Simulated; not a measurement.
Vacancy hop by nudged elastic band: Te₂AuCl

input.yaml:

```yaml
crystal:
  lattice:
    - [8.120728, 0.0, 0.0]
    - [2.030182, -5.993077, 0.0]
    - [0.0, 0.0, -8.861088]
  atoms:
    - { symbol: Te, position: [0.30599522, 0.78074659, 0.9489512] }
    - { symbol: Te, position: [0.19577859, 0.22334708, 0.45170906] }
    - { symbol: Te, position: [0.19775603, 0.22219298, 0.05521088] }
    - { symbol: Te, position: [0.30404346, 0.78336531, 0.55148759] }
    - { symbol: Au, position: [0.03911211, 0.82879539, 0.75231859] }
    - { symbol: Cl, position: [0.42027818, 0.31865535, 0.75601129] }
    - { symbol: Cl, position: [0.07715604, 0.67772585, 0.25076897] }
    - { symbol: Te, position: [0.80047031, 0.77248321, 0.94727172] }
    - { symbol: Te, position: [0.69737897, 0.21802739, 0.4529127] }
    - { symbol: Te, position: [0.69392557, 0.22437773, 0.04940565] }
    - { symbol: Te, position: [0.80345791, 0.77829901, 0.54980727] }
    - { symbol: Au, position: [0.54621253, 0.82468826, 0.74915161] }
    - { symbol: Au, position: [0.95314117, 0.17234222, 0.247793] }
    - { symbol: Cl, position: [0.92217185, 0.32134626, 0.75018339] }
    - { symbol: Cl, position: [0.577929, 0.67619068, 0.24625564] }
kpoints:
  mp_grid: { grid: [2, 3, 2] }
magnetization:
  spin_polarized: false
scf:
  occupations: { method: cold, width: 0.15 }
hamiltonian:
  pseudopotentials: { kind: paw }
  xc: pbe
basis:
  ecutwfc: 420
neb:
  images: 5
  relax_end_points: true
  climbing: true
  f_tol: 0.1
  max_iterations: 40
  order_check: false
  final_atoms:
    - { symbol: Te, position: [0.30599522, 0.78074659, 0.9489512] }
    - { symbol: Te, position: [0.19577859, 0.22334708, 0.45170906] }
    - { symbol: Te, position: [0.19775603, 0.22219298, 0.05521088] }
    - { symbol: Te, position: [0.30404346, 0.78336531, 0.55148759] }
    - { symbol: Au, position: [0.03911211, 0.82879539, 0.75231859] }
    - { symbol: Cl, position: [0.42027818, 0.31865535, 0.75601129] }
    - { symbol: Cl, position: [0.07715604, 0.67772585, 0.25076897] }
    - { symbol: Te, position: [0.80047031, 0.77248321, 0.94727172] }
    - { symbol: Te, position: [0.69737897, 0.21802739, 0.4529127] }
    - { symbol: Te, position: [0.69392557, 0.22437773, 0.04940565] }
    - { symbol: Te, position: [0.80345791, 0.77829901, 0.54980727] }
    - { symbol: Au, position: [0.54621253, 0.82468826, 0.74915161] }
    - { symbol: Au, position: [0.45443285, 0.17222758, 0.25038337] }
    - { symbol: Cl, position: [0.92217185, 0.32134626, 0.75018339] }
    - { symbol: Cl, position: [0.577929, 0.67619068, 0.24625564] }
```

Run with:

```bash
dft run input.yaml --threads 4 --pin off --max-ram 8192MiB --backend cpu --events-out ev --progress --plain --runs-dir out
```

Origin of the cell: a database entry, scaled a little.

The cell is 2×1×1 cells of Te2AuCl with one Au taken out; atom 13 (Au) hops into the empty site, 4.05 Å away before the end points are relaxed. All atoms were shaken by about 0.02 Å first.

Output (shortened):

```
Warning: neb: disabling space-group detection — the band's intermediate images generally break the endpoint symmetry, so no spatial operation reduces the k-mesh or symmetrises the density, ex […]
Pseudopotentials: kind: paw
Pseudopotential: Te, paw, valence charge 16, recommended cutoff 420 eV (normal), Te.paw
Pseudopotential: Au, paw, valence charge 19, recommended cutoff 420 eV (normal), Au.paw
Pseudopotential: Cl, paw, valence charge 7, recommended cutoff 420 eV (normal), Cl.paw
Functional definition: PBE
  exchange = pbe_x(kappa = kappa, mu = beta*pi^2/3)
  correlation = pbe_c(beta = beta)
parallel-image band execution: 2 concurrent image workers
NEB image 0
Crystal: 15 atoms, lattice volume = 431.253 Å³
Basis set: ecut = 420 eV, 8457 PW (Γ), exchange–correlation on 120×90×120 points (8 copies of the dense FFT grid, shifted against one another)
[… 9 lines left out …]
Initial density: superposition of atomic densities (neutral atoms: chi_scale 0, normalization atom), corrected by the library's trained network
Functional: x = pbe(κ = 0.804, μ = 0.219515), c = pbe(β = 0.066725)
SCF iter   1: F=—  HF=-99608.176677 eV  Δρ=3.04e-3  dr2=8.78e-2  defer=21
SCF iter   2: F=—  HF=-99608.170143 eV  S|Δr|=    0.00e0  Δρ=1.58e-3  dr2=1.60e-2  defer=22
SCF iter   3: F=—  HF=-99608.167669 eV  S|Δr|=    0.00e0  Δρ=8.49e-4  dr2=8.05e-3  defer=22
[… 3 lines left out …]
SCF iter   7: F=—  HF=-99608.165643 eV  S|Δr|=    0.00e0  Δρ=1.50e-5  dr2=2.16e-6  defer=22
SCF iter   8: F=—  HF=-99608.165643 eV  S|Δr|=    0.00e0  Δρ=5.66e-6  dr2=3.43e-7  defer=22
SCF iter   9: F=-99608.165643 eV  HF=-99608.165643 eV  S|Δr|=    0.00e0  Δρ=2.62e-6  dr2=8.01e-8
NEB iter   1: max|band force component| = 1.693e2 eV/Å  barrier→ = 78.0610 eV  barrier← = 78.0610 eV  Δτ_max = 0.2000 Å  (73 SCF iters)
NEB iter   2: max|band force component| = 6.685e1 eV/Å  barrier→ = 31.6298 eV  barrier← = 31.6297 eV  Δτ_max = 0.1981 Å  (53 SCF iters)
NEB iter   3: max|band force component| = 3.280e1 eV/Å  barrier→ = 16.4881 eV  barrier← = 16.4880 eV  Δτ_max = 0.2000 Å  (51 SCF iters)
NEB iter   4: max|band force component| = 1.694e1 eV/Å  barrier→ = 7.6726 eV  barrier← = 7.6726 eV  Δτ_max = 0.1989 Å  (49 SCF iters)
NEB iter   5: max|band force component| = 9.119e0 eV/Å  barrier→ = 3.9633 eV  barrier← = 3.9632 eV  Δτ_max = 0.2000 Å  (48 SCF iters)
NEB iter   6: max|band force component| = 3.776e0 eV/Å  barrier→ = 2.4458 eV  barrier← = 2.4458 eV  Δτ_max = 0.2000 Å  (46 SCF iters)
NEB iter   7: max|band force component| = 2.001e0 eV/Å  barrier→ = 1.7749 eV  barrier← = 1.7748 eV  Δτ_max = 0.2000 Å  (45 SCF iters)
NEB iter   8: max|band force component| = 1.623e0 eV/Å  barrier→ = 1.8849 eV  barrier← = 1.8849 eV  Δτ_max = 0.2000 Å  (47 SCF iters)
NEB iter   9: max|band force component| = 1.083e0 eV/Å  barrier→ = 1.4070 eV  barrier← = 1.4070 eV  Δτ_max = 0.2000 Å  (44 SCF iters)
NEB iter  10: max|band force component| = 3.676e-1 eV/Å  barrier→ = 1.2737 eV  barrier← = 1.2737 eV  CI = image 3  Δτ_max = 0.1298 Å  (43 SCF iters)
NEB iter  11: max|band force component| = 2.094e-1 eV/Å  barrier→ = 1.2478 eV  barrier← = 1.2477 eV  CI = image 3  Δτ_max = 0.0839 Å  (39 SCF iters)
NEB iter  12: max|band force component| = 1.040e-1 eV/Å  barrier→ = 1.2311 eV  barrier← = 1.2310 eV  CI = image 3  Δτ_max = 0.1976 Å  (38 SCF iters)
NEB iter  13: max|band force component| = 2.784e-1 eV/Å  barrier→ = 1.2257 eV  barrier← = 1.2256 eV  CI = image 3  Δτ_max = 0.0980 Å  (37 SCF iters)
NEB iter  14: max|band force component| = 4.914e-2 eV/Å  barrier→ = 1.2237 eV  barrier← = 1.2237 eV  CI = image 3  Δτ_max = 0.0000 Å  (36 SCF iters)
--- NEB band (7 images, 14 band iterations, 649 SCF iterations, 222 more in tests of the images' electronic states and relaxations of end points) ---
  forward barrier  = 1.223739 eV
  backward barrier = 1.223691 eV
  lagrangian_above_aufbau_ev (what the smearing adds, to first order; not taken off the barriers): saddle image +0.001902 eV, end points +0.011354 and +0.011301 eV
  climbing image's point = of an order that was not read
  energies are F+E_penalty+E_count in eV, relative to image 0
  image     s (Å)  Δ vs image 0  max|band force component| (eV/Å)
      0    0.0000      0.000000                                 —
      1    0.9746      0.554269                          7.198e-3
      2    1.9492      1.153378                          1.408e-2
  *   3    2.9238      1.223739                          2.742e-2
      4    4.0515      1.093973                          4.914e-2
      5    5.1792      0.370231                          2.861e-2
      6    6.3073      0.000049                                 —
```

The converged band:

```tsv
image	path over all atoms (Å)	ΔF (eV)	Au x	y	z (Å)
0	0.00	0.000	8.00	-1.10	-2.21
1	0.97	0.554	7.60	-0.50	-2.24
2	1.95	1.153	6.85	0.06	-2.26
3	2.92	1.224	6.02	0.25	-2.21
4	4.05	1.094	5.25	-0.10	-2.18
5	5.18	0.370	4.45	-0.72	-2.20
6	6.31	0.000	3.94	-1.10	-2.23
```

Relaxed start, forces in eV/Å:

```xyz
15
Lattice="8.121 0.000 0.000 2.030 -5.993 0.000 0.000 0.000 -8.861" Properties=species:S:1:pos:R:3:forces:R:3 pbc="T T T" image=0
Te    4.044   -4.677   -8.405   -0.001    0.002    0.004
Te    2.120   -1.276   -3.710   -0.001    0.009    0.002
Te    2.104   -1.278   -0.702   -0.008    0.002    0.002
Te    4.044   -4.682   -4.884    0.000   -0.008   -0.005
Au    2.009   -5.090   -6.646    0.002    0.001    0.002
Cl    4.332   -2.009   -6.665   -0.002    0.000   -0.002
Cl    2.055   -3.959   -2.218    0.002   -0.006   -0.004
Te    8.093   -4.670   -8.421    0.003    0.008    0.006
Te    5.790   -1.246   -3.733    0.006   -0.003    0.002
Te    5.784   -1.247   -0.698   -0.004   -0.004    0.000
Te    8.096   -4.671   -4.873    0.003    0.002   -0.004
Au    6.079   -4.963   -6.645   -0.003   -0.001    0.002
Au    8.003   -1.103   -2.214    0.000   -0.002    0.001
Cl    8.612   -2.047   -6.703    0.001    0.006   -0.004
Cl    5.904   -3.962   -2.239   -0.001   -0.004   -0.003
```

Highest image (3), forces in eV/Å:

```xyz
15
Lattice="8.121 0.000 0.000 2.030 -5.993 0.000 0.000 0.000 -8.861" Properties=species:S:1:pos:R:3:forces:R:3 pbc="T T T" image=3
Te    4.065   -4.690   -8.526   -0.026    0.005    0.004
Te    2.058   -1.265   -3.648    0.009   -0.003    0.003
Te    2.028   -1.254   -0.795   -0.002    0.000   -0.004
Te    4.062   -4.706   -4.779    0.020    0.007   -0.003
Au    2.162   -5.090   -6.645   -0.008   -0.003   -0.013
Cl    3.907   -2.088   -6.633   -0.003    0.008    0.016
Cl    2.058   -4.017   -2.228   -0.008   -0.005    0.008
Te    8.143   -4.914   -8.298    0.023    0.013   -0.006
Te    5.977   -1.515   -4.145   -0.003   -0.002    0.004
Te    6.199   -1.531   -0.289    0.028    0.000   -0.025
Te    8.129   -4.899   -5.005   -0.021    0.014    0.014
Au    5.981   -5.070   -6.660    0.002   -0.012    0.006
Au    6.022    0.251   -2.209   -0.008   -0.016    0.002
Cl    8.168   -2.146   -6.688   -0.011   -0.016    0.000
Cl    6.087   -3.946   -2.219    0.007    0.010   -0.007
```

Relaxed end, forces in eV/Å:

```xyz
15
Lattice="8.121 0.000 0.000 2.030 -5.993 0.000 0.000 0.000 -8.861" Properties=species:S:1:pos:R:3:forces:R:3 pbc="T T T" image=6
Te    4.037   -4.672   -8.429   -0.004    0.000   -0.009
Te    1.725   -1.248   -3.745   -0.004   -0.001    0.001
Te    1.731   -1.247   -0.709    0.000    0.000   -0.001
Te    4.034   -4.671   -4.883    0.000    0.005    0.007
Au    2.019   -4.965   -6.658    0.001    0.000   -0.002
Cl    4.551   -2.043   -6.603    0.002   -0.001    0.004
Cl    1.842   -3.964   -2.205    0.002    0.000    0.003
Te    8.105   -4.681   -8.417    0.001   -0.003   -0.013
Te    6.165   -1.277   -3.740   -0.004   -0.001    0.004
Te    6.181   -1.274   -0.731    0.004    0.001   -0.006
Te    8.105   -4.676   -4.900    0.000    0.001    0.010
Au    6.071   -5.091   -6.657    0.001    0.000    0.000
Au    3.943   -1.104   -2.228    0.002    0.001   -0.003
Cl    8.391   -2.009   -6.648   -0.001    0.000    0.005
Cl    6.119   -3.960   -2.226   -0.001   -0.002    0.001
```

Barrier of this path: 1.22 eV forwards, 1.22 eV backwards, after 14 band iterations.

Caveats: no moments, though an odd count or open d shells may carry them; no spin-orbit coupling, though heavy elements are present; the k mesh is coarse if the cell is a metal; a small cell with a neutral vacancy and no spin, whose shape can make like sites unlike; the cell is held at a rescaled volume, and strain moves barriers; the hop was drawn among near neighbours and need not be the easiest path; few images and a loose tolerance, and neither the top nor the ends were tested for their order.

The run took 1500 s of wall time on 4 CPU thread(s) of a shared host, from the program's own first density.
